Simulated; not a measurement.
Crystals of one structure type (rock salt) and one family of elements, relaxed and computed with plane-wave PAW PBEsol; HSE06 gaps on those cells.

| crystal | gap (eV) | HSE06 gap (eV) |
|---|---|---|
| KI | 3.87 | 5.03 |
| NaBr | 4.07 | 5.44 |
| RbBr | 4.22 | 5.54 |
| LiI | 4.31 | 5.31 |
| RbCl | 4.90 | ? |
| LiCl | 6.35 | 7.96 |
| LiF | 9.05 | 11.54 |

Task: Fit a straight line to E_g(HSE06) against E_g and predict the withheld value.

Result: Least squares on the 6 shown rows: E_g(HSE06) = 1.247 × E_g + (0.180), with a scatter of 0.15. For RbCl this gives 6.29. The run itself gave 6.36, within the scatter.

All cells were relaxed under the symmetry of their starts (and spin orders); stability against distortions was not tested throughout. Spin–orbit coupling is left out wherever it is not named.

Potentials: the later of the program's two PAW sets.
